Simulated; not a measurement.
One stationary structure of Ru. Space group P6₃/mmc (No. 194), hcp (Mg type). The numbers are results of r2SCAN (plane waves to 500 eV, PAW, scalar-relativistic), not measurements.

```cif
data_Ru2
_chemical_formula_sum 'Ru2'
_space_group_name_H-M_alt 'P63/mmc'
_space_group_IT_number 194
_space_group_name_Hall '-P 6c 2c'
_cell_length_a 2.70580
_cell_length_b 2.70580
_cell_length_c 4.26224
_cell_angle_alpha 90.000
_cell_angle_beta 90.000
_cell_angle_gamma 120.000
loop_
_atom_site_label
_atom_site_type_symbol
_atom_site_symmetry_multiplicity
_atom_site_Wyckoff_symbol
_atom_site_fract_x
_atom_site_fract_y
_atom_site_fract_z
_atom_site_occupancy
Ru1 Ru 2 d 0.66667 0.33333 0.25000 1
```

- Volume per atom: 13.51 Å³
- Band gap: no gap (metallic)
- Density of states at the Fermi level: about 0.77 states/eV/atom (0.05 eV Fermi–Dirac broadening, 20×20×11 k-mesh)
- Shortest distances: Ru–Ru 2.64 Å
- k-mesh: 20×20×11

No spin polarisation in the result.

It was reached from a disturbed copy of a I4₁/amd (No. 141) cell (AFLOW prototype A_tI4_141_a (A5, as in Sn)), against which it lies -0.93 eV/atom.
